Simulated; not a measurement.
**BaH5BrO3: a ladder of calculations**

Cell of run 1: a COD entry, atoms as given.

Space group P4/nmm:1 (No. 129); a = 4.5567, c = 11.7180 Å.

```
site  Wyckoff  site symmetry       x       y       z
  Ba       2c            4mm  0.5000  0.0000  0.1895
  H3       2c            4mm  0.0000  0.5000  0.5127
  H5       8i            .m.  0.0000  0.1771  0.3733
  Br       2c            4mm  0.0000  0.5000  0.0947
 O15       4f           2mm.  0.0000  0.0000  0.3238
 O19       2c            4mm  0.0000  0.5000  0.4315
```

One atom of each set is listed.

Relaxed positions (PBE, cell held):

Ba (0.5000, 0.0000, 0.1895)
H3 (0.0000, 0.5000, 0.5147)
H5 (0.0000, 0.1806, 0.3762)
Br (0.0000, 0.5000, 0.0951)
O15 (0.0000, 0.0000, 0.3252)
O19 (0.0000, 0.5000, 0.4321)

All runs are DFT with the program (plane waves and PAW, scalar-relativistic unless spin–orbit coupling is named, Γ-centred meshes, Fermi–Dirac smearing where given) in this cell.

Run 1: PBE, atoms as given; 420 eV, 5×5×2 k-points, smearing 0.02 eV.
Run 2: PBE, atoms relaxed; 420 eV, 5×5×2 k-points, smearing 0.02 eV.
Run 3: r2SCAN, at the relaxed atoms; 500 eV, 5×5×2 k-points, smearing 0.02 eV.

```tsv
run	H3 V_zz (η)	H5 V_zz (η)	O19 V_zz (η)
1	5.08 (0.00)	2.84 (0.10)	12.55 (0.00)
```

The results of the other runs, out of order. V_zz in 10²¹ V/m²; 3 of the 6 sets of like atoms are followed.

```json
{"result": "A", "H3 V_zz (η)": "4.51 (0.00)", "H5 V_zz (η)": "2.31 (0.12)", "O19 V_zz (η)": "12.60 (0.00)"}
{"result": "B", "H3 V_zz (η)": "4.44 (0.00)", "H5 V_zz (η)": "2.21 (0.12)", "O19 V_zz (η)": "13.11 (0.00)"}
```

Task: Which result belongs to which run?

Result: A is run 2, B is run 3. Taken one at a time, the positions of the atoms (as given or relaxed) move the tensors on these sites by up to 0.57 (largest principal value of the change, on H3), the functional (r2SCAN with its higher cutoff) by 0.51 (O19).

The lattice is static: at room temperature water may turn and average the couplings of its hydrogen. In runs 1, 3 the atoms aren't at the calculated equilibrium (largest force 0.95, 0.45 eV/Å).

Time and hardware: 3 timed runs behind this (inputs of 20 atoms) took 9.5 to 24 s of wall time each, on one thread of Intel Xeon 6975P-C (Granite Rapids). Launch command: `dft run input.yaml --threads 1 --pin off --max-ram 2560MiB --backend cpu --events-out ev --progress --plain --runs-dir out`. The hosts were shared, so the times are rough. The program was a development build.
